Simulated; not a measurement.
GaSb (wurtzite, space group No. 186) at seven volumes, DFT-HSE06 with PAW potentials, shape and atoms relaxed at each. One row is withheld.

```csv
V (Å³/atom),P (GPa)
26.308,6.28
27.176,?
28.043,1.75
28.910,0.00
29.778,-1.48
30.645,-2.72
31.512,-3.76
```

Question: Fit the shown pressures and predict the withheld one.

Answer: P = (3/2)B₀(x^(7/2) − x^(5/2))[1 + (3/4)(B′ − 4)(x − 1)] with x = (V₀/V)^(2/3). Least squares on the six rows gives V₀ = 28.910 Å³/atom, B₀ = 53.4 GPa, B′ = 4.68. At V = 27.176, x = 1.0421 and P = 3.82 GPa. The run itself gave 3.83 GPa.

Space group P6_3mc (wurtzite). The cell is a constructed one: a structure type filled with these elements; the Crystallography Open Database copy checked does not list it. It is not the phase usual at ambient conditions (space group No. 216). Symmetry was held in the HSE06 relaxation; its stability against distortions is not shown here. Spin–orbit coupling is left out wherever it is not named.

Potentials: the later of the program's two PAW sets.
